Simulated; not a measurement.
Crystals of one structure type (zinc blende) and one family of elements, relaxed and computed with DFT-PBEsol with PAW potentials.

```csv
crystal,gap (eV),electron conductivity mass (mₑ)
GaAs,0.42,0.025
BP,1.11,0.31
AlAs,1.34,0.31
GaP,1.45,?
```

Task: Fit a straight line to ln m* against ln E_g and predict the withheld value.

Result: Least squares on the 3 shown rows: ln m* = 2.31 × ln E_g + (-1.648), with a scatter of 18 %. For GaP this gives 0.45. The run itself gave 0.31, outside the scatter and the same as in BP and AlAs. The line mixes two kinds of band edge: GaAs has its conduction minimum at Γ, where a small direct gap goes with a light mass, while the other three have theirs at or near X, where the mass doesn't follow the gap. The slope comes almost wholly from GaAs and is no scaling law.

All cells were relaxed under the symmetry of their starts (and spin orders); stability against distortions was not tested throughout. Scalar-relativistic: spin–orbit coupling is off unless named, which matters more the heavier the elements.

Potentials: the later of the program's two PAW sets.
